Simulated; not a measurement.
With plane-wave PAW PBEsol, YCo3B2 in the hexagonal phase (P6/mmm; Y on 1a, Co on 3g, B on 2c) relaxes to a = 4.954 Å, c = 2.970 Å. Its formation energy from the elements is -54 kJ/mol-atom, with no fitted shifts.

Electronic character: metallic (no gap). The magnetic state found is non-magnetic (starting moments vanished).

An equation-of-state fit gives a bulk modulus of 225 GPa. The relaxed-ion elastic constants in GPa are C11 = 413, C12 = 104, C13 = 167, C33 = 328, C44 = 144. The elastic constants imply a Debye temperature near 633 K. The highest mode at Γ lies at 622 cm⁻¹.

The workflow started from a Materials Project entry (that database holds measured and hypothetical structures alike); the Crystallography Open Database files this formula in space group No. 191, but the cells were not matched. Whether it is the stable phase at ambient conditions was not checked. The cell was relaxed with PBEsol under the symmetry of its start; of distortions, only those at the zone centre were tested. The workflow began spin-polarised and lost its moments. As this level gives no gap, shear constants depend on the k-mesh and smearing (Fermi–Dirac, 0.1 eV here). As this level gives no gap, phonon frequencies hold no LO–TO term and depend on the k-mesh and smearing (Fermi–Dirac, 0.1 eV here). On the denser mesh and wider smearing of the elastic run this cell carries a stress of 0.9 GPa. The references are the lowest solids computed at this level, not always the standard phases. Spin–orbit coupling is left out wherever it is not named.

Potentials: the later of the program's two PAW sets.
